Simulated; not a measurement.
A run. Input:

Input:
```yaml
crystal:
  lattice:
    - [0.0, 3.4126868252, 3.4126868252]
    - [3.4126868252, 0.0, 3.4126868252]
    - [3.4126868252, 3.4126868252, 0.0]
  atoms:
    - { symbol: Li, position: [0.5, 0.5, 0.5] }
    - { symbol: Li, position: [0.75, 0.75, 0.75] }
    - { symbol: In, position: [0.0, 0.0, 0.0] }
    - { symbol: In, position: [0.25, 0.25, 0.25] }
kpoints:
  mp_grid: { grid: [10, 10, 10] }
  band_path:
    path:
      - [[0.0, 0.0, 0.0], [0.5, 0.0, 0.5], [0.625, 0.25, 0.625]]  # Γ-X-U
      - [[0.375, 0.375, 0.75], [0.0, 0.0, 0.0], [0.5, 0.5, 0.5], [0.5, 0.25, 0.75], [0.5, 0.0, 0.5]]  # K-Γ-L-W-X
    npoints: 18
hamiltonian:
  xc: r2scan
  pseudopotentials: { kind: paw }
scf:
  n_extra_bands: 8
  convergence: { dr2_threshold: 0.0000000001 }
  occupations: { method: gaussian, width: 0.1 }
checkpoint: { write: metal.run }
output:
  forces: true
  stress: true
  eigenvalues: true
  cutoff_correction: 700 eV
  dos:
    e_range: [-15.0, 12.0]
    de: 0.05
    nscf_kmesh: { grid: [16, 16, 16] }
    projected: { site_lists: { cell: [In, Li] } }
```

Output (shortened):

```
Pseudopotential: Li, paw, valence charge 3
Pseudopotential: In, paw, valence charge 13
Functional definition: r2SCAN
Crystal: 4 atoms, lattice volume = 79.491 Å³
Basis set: ecut = 500 eV, 1989 PW (Γ), exchange–correlation on 144×144×144 points (64 copies of the dense FFT grid, shifted against one another)
Bands: 24, of which v1, the nominal top of the filled ones, is band 16 counted from 1 (15 counted from 0)
Symmetry: 48 space group operations
Space group: Fd-3m (ITA 227), of the structure as read, at distance tolerance 4.3e-5 Å
k-points: 47 of 1000
SCF iter   1: F=—  HF=-11635.296267 eV  |F-HF|=—  |Δ(HF+E_count)|=         —  Δρ=6.36e-3  dr2=2.37e-2  dr2_τ=1.18e-2  ethr=1.77e-3  ⟨swp⟩=6.4  Hψ=5864  notcnv=0  defer=17
preconditioner: auto → Kerker (q_TF=auto, 2.344 Å⁻¹)
SCF iter   2: F=—  HF=-11635.332308 eV  |F-HF|=—  |Δ(HF+E_count)|=   3.60e-2  Δρ=2.51e-3  dr2=6.67e-3  dr2_τ=1.46e-4  ethr=7.42e-5  ⟨swp⟩=2.0  Hψ=2539  notcnv=0  defer=93
SCF iter   3: F=—  HF=-11635.332174 eV  |F-HF|=—  |Δ(HF+E_count)|=   1.35e-4  Δρ=8.66e-4  dr2=1.63e-3  dr2_τ=1.38e-5  ethr=2.09e-5  ⟨swp⟩=3.0  Hψ=1715  notcnv=0  defer=93
SCF iter   4: F=—  HF=-11635.332252 eV  |F-HF|=—  |Δ(HF+E_count)|=   7.88e-5  Δρ=3.41e-4  dr2=1.89e-4  dr2_τ=1.32e-6  ethr=5.09e-6  ⟨swp⟩=2.0  Hψ=1223  notcnv=0  defer=93
SCF iter   5: F=—  HF=-11635.332266 eV  |F-HF|=—  |Δ(HF+E_count)|=   1.37e-5  Δρ=6.55e-5  dr2=1.79e-6  dr2_τ=1.94e-7  ethr=5.90e-7  ⟨swp⟩=2.1  Hψ=1273  notcnv=0  defer=93
SCF iter   6: F=—  HF=-11635.332269 eV  |F-HF|=—  |Δ(HF+E_count)|=   2.53e-6  Δρ=1.36e-5  dr2=1.75e-7  dr2_τ=4.07e-9  ethr=5.60e-9  ⟨swp⟩=2.1  Hψ=1785  notcnv=0  defer=93
SCF iter   7: F=—  HF=-11635.332269 eV  |F-HF|=—  |Δ(HF+E_count)|=   2.39e-7  Δρ=2.85e-6  dr2=7.51e-9  dr2_τ=8.79e-11  ethr=5.48e-10  ⟨swp⟩=2.0  Hψ=1796  notcnv=0  defer=93
SCF iter   8: F=—  HF=-11635.332269 eV  |F-HF|=—  |Δ(HF+E_count)|=   1.29e-8  Δρ=8.71e-7  dr2=5.16e-10  dr2_τ=8.89e-12  ethr=2.35e-11  ⟨swp⟩=3.0  Hψ=1817  notcnv=0  defer=93
SCF iter   9: F=-11635.332269 eV  HF=-11635.332269 eV  |F-HF|=4.91e-11  |Δ(HF+E_count)|=  6.24e-10  Δρ=1.32e-7  dr2=1.38e-11  dr2_τ=1.47e-13  ethr=1.00e-12  ⟨swp⟩=10.1  Hψ=5684  notcnv=0
SCF 1 converged in 9 iterations: F = -11635.332269 eV  dr2 = 1.38e-11
NSCF: frozen V_eff on 110 k-points
NSCF: frozen V_eff on 145 k-points
SCF converged after 9 iterations
Free energy (F): -11635.332269 eV
Harris-Foulkes:  -11635.332269 eV  (|F-HF|=4.91e-11)
Internal energy: -11635.328368 eV  (E = F + TS)
E sigma→0 (E₀):  -11635.330319 eV
Entropy (-TS):   -0.003900 eV (-0.975 meV/atom)
Estimated correction to a cutoff of 700 eV: -0.001318 eV
Fermi energy:    8.475121 eV
--- Per-component energies (eV) ---
  E_band       = -277.286426
  E_kinetic    = 530.262397
  E_local      = -2739.700369  (includes V_loc(G=0)·N_el)
  E_nonlocal   = 666.054748
  E_hartree    = 1074.665065
  E_xc         = -423.628547
  E_vxc        = -245.374591  (∫ρ·V_xc dr)
  E_paw        = -8410.714924  (= ΣΔE_a)
  E_vpaw       = -655.176769  (= ΣTr[D̂ρ^β])
  E_aug_tail   = -0.000205  (compensation charges beyond the density's cutoff)
  E_vtau       = 17.318354  (kinetic-family band-sum trace: ∫τ·v_τ [+ j·A + Jᵃ·Aᵃ] dr)
  E_ewald      = -2334.197625
  E_core_change = 1.931092  (= ΣΔE_core)
  E_smearing   = -0.003900  (= −TS)
  E_closure    = 0.000000  (closes the sum)
  Σ components = -11635.332269   (vs F -11635.332269, Δ=0.00e0)
  [band-id]    e_kinetic+e_local+e_nonlocal+2·e_hartree+e_vxc+e_vpaw+e_augmentation_tail+e_vtau = -277.286306   (vs E_band -277.286426, Δ=1.20e-4)
--- Forces (eV/Å), atoms counted from 1 ---
  atom   1  Li     0.00000000     0.00000000     0.00000000
  atom   2  Li     0.00000000     0.00000000     0.00000000
  atom   3  In     0.00000000     0.00000000     0.00000000
  atom   4  In     0.00000000     0.00000000     0.00000000
  max |Σ_I F_I| component: 1.39e-17 eV/Å
--- Stress (GPa, compression-positive) ---
        0.000066       0.000000       0.000000
        0.000000       0.000066       0.000000
        0.000000       0.000000       0.000066
  P = ⅓ Tr σ = 0.0001 GPa (0.001 kbar)
--- Band table (eV; the first three rows and the last of 47) ---
  k-point 0: bands = ["-40.9666", "-40.9499", "-7.4899", "-7.4899", "-7.4899", "-7.4435", "-7.4435", "-7.0786", "-7.0786", "-7.0786", "-7.0086", "-7.0086", "-1.3846", "9.0025", "9.0025", "9.0025", "9.1969", "9.4234", "9.4234", "9.4234", "12.2516", "12.2516", …
  k-point 1: bands = ["-40.9662", "-40.9502", "-7.5034", "-7.5034", "-7.4875", "-7.4255", "-7.4255", "-7.0858", "-7.0858", "-7.0818", "-7.0034", "-7.0034", "-1.2907", "7.3080", "8.5238", "8.5238", "9.1886", "9.9756", "9.9756", "11.0264", "11.9448", "11.9448", …
  k-point 2: bands = ["-40.9654", "-40.9511", "-7.5202", "-7.5202", "-7.4817", "-7.3984", "-7.3984", "-7.0984", "-7.0984", "-7.0899", "-6.9946", "-6.9946", "-1.0128", "5.6237", "8.0320", "8.0320", "8.9532", "10.3122", "10.3122", "11.9087", "11.9087", …
  k-point 46: bands = ["-40.9582", "-40.9582", "-7.5742", "-7.5742", "-7.3524", "-7.3524", "-7.2375", "-7.2375", "-7.1727", "-7.1727", "-6.9368", "-6.9368", "1.7984", "1.7984", "4.8697", "4.8697", "10.1554", "10.1554", "12.3189", "12.3189", "16.1557", …
```

Cost: around 29 core-seconds (rough) on shared cores.

The workflow started from a Materials Project entry (that database holds measured and hypothetical structures alike); the Crystallography Open Database files this formula in space group No. 227, but the cells were not matched. Whether it is the stable phase at ambient conditions was not checked. Symmetry was held in the r²SCAN relaxation; its stability against distortions is not shown here. Spin–orbit coupling is left out wherever it is not named.

Potentials: the later of the program's two PAW sets.

The program is a plane-wave DFT code.
